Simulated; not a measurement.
VGe2P4:
```yaml
crystal:
  lattice:
    - [3.56975, 0.00000, 0.00000]
    - [-1.78487, 3.09149, 0.00000]
    - [0.00000, 0.00000, 45.00000]
  atoms:
    - { symbol: P, position: [0.33333, 0.66667, 0.39439] }
    - { symbol: Ge, position: [0.66667, 0.33333, 0.41856] }
    - { symbol: P, position: [0.66667, 0.33333, 0.47062] }
    - { symbol: V, position: [0.00000, 0.00000, 0.50000] }
    - { symbol: P, position: [0.66667, 0.33333, 0.52938] }
    - { symbol: Ge, position: [0.66667, 0.33333, 0.58144] }
    - { symbol: P, position: [0.33333, 0.66667, 0.60561] }
```
The run is spin-polarised; directions of the spins, atom by atom: 0 0 0 ↑ 0 0 0.
The layer is periodic in x and y and isolated along z.

Relaxed with PBE.

Q: All from DFT-PBE with PAW potentials, unless another level is named. Give the electronic character.

A: metallic.

Q: Next, the work function?

A: 5.34 eV.

Space group P-6m2 (MA2Z4 (prismatic core, outer Z over the empty site)-type). The layer was typed in or built on a layer type; whether it exists free-standing was not checked. The PBE relaxation kept the symmetry of its start; its stability against distortions is not shown here. Magnetic state: ferromagnetic, chosen from 2 collinear starts compared on coarse meshes (ties went to the first, and starts can fall back to one state), not a proven ground state.

Potentials: the later of the program's two PAW sets.
